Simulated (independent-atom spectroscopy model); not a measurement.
# Cs₂NaSbCl₆: neutron scattering length density

Material: Cs₂NaSbCl₆, density 3.145 g/cm³ (from a DFT-relaxed cell). Computed from tabulated neutron scattering lengths and cross sections; absorption goes as the wavelength, and magnetic scattering is left out.

Wavelength 6 Å.

| Quantity | Value |
| --- | --- |
| Scattering length density | 2.36 × 10⁻⁶ Å⁻² |
| Critical q | 0.0109 Å⁻¹ |
| Absorption coefficient | 2.68 cm⁻¹ |
| Incoherent coefficient | 0.103 cm⁻¹ |
| N × coherent cross section (no crystal structure) | 0.249 cm⁻¹ |
| 1/e length, absorption and incoherent | 3.59 mm |
| X-ray scattering length density at Cu Kα (rₑNΣf₁, Henke) | 23.5 × 10⁻⁶ Å⁻² |
